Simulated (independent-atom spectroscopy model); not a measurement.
**Angle-resolved photoemission from 5.8 nm VO₂ on SrTiO₃**

Calculated: angle-resolved photoelectron peak ratio of a uniform film on a substrate, with effective attenuation lengths from TPP-2M inelastic mean free paths (nominal band gaps) corrected for elastic scattering by the single-scattering albedo, Dirac-Hartree-Slater cross sections, magic-angle geometry in the dipole approximation. Angles are from the surface normal. Film VO₂ (4.21 g/cm³) on SrTiO₃ (5.12 g/cm³), photon energy 1253.6 eV, peaks V 2p3/2 (film) and Ti 2p3/2 (substrate).

Attenuation lengths: 1.39 nm for the film peak in the film, 1.48 nm for the substrate peak in the film and 1.37 nm in the substrate.

The ratio is R = R∞·[1 − exp(−d/(L_f cos θ))]/exp(−d/(L_s cos θ)), with L_f and L_s the first two lengths and R∞ = 2.246 the ratio of the bulk signals, which holds the third.

| emission angle (°) | film/substrate ratio |
| --- | --- |
| 0 | 110 |
| 10 | 117 |
| 20 | 142 |
| 30 | 203 |
